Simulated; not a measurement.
K2LiBiCl6 in space group Fm-3m (No. 225; K on 8c, Li on 4b, Bi on 4a, Cl on 24e) at seven volumes, DFT-r²SCAN with PAW potentials, atoms relaxed at each in a fixed cubic cell. One row is withheld.

```csv
V (Å³/atom),P (GPa)
25.738,2.82
26.587,?
27.435,0.76
28.284,0.00
29.132,-0.63
29.981,-1.16
30.829,-1.58
```

Question: Fit the shown pressures and predict the withheld one.

Answer: P = (3/2)B₀(x^(7/2) − x^(5/2))[1 + (3/4)(B′ − 4)(x − 1)] with x = (V₀/V)^(2/3). Least squares on the six rows gives V₀ = 28.281 Å³/atom, B₀ = 23.2 GPa, B′ = 5.43. At V = 26.587, x = 1.0420 and P = 1.69 GPa. The run itself gave 1.68 GPa.

The workflow started from a Materials Project entry (that database holds measured and hypothetical structures alike); the Crystallography Open Database copy checked does not list it. Whether it is the stable phase at ambient conditions was not checked. Symmetry was held in the r²SCAN relaxation; its stability against distortions is not shown here. Scalar-relativistic: spin–orbit coupling is off unless named, which matters more the heavier the elements.

Potentials: the later of the program's two PAW sets.
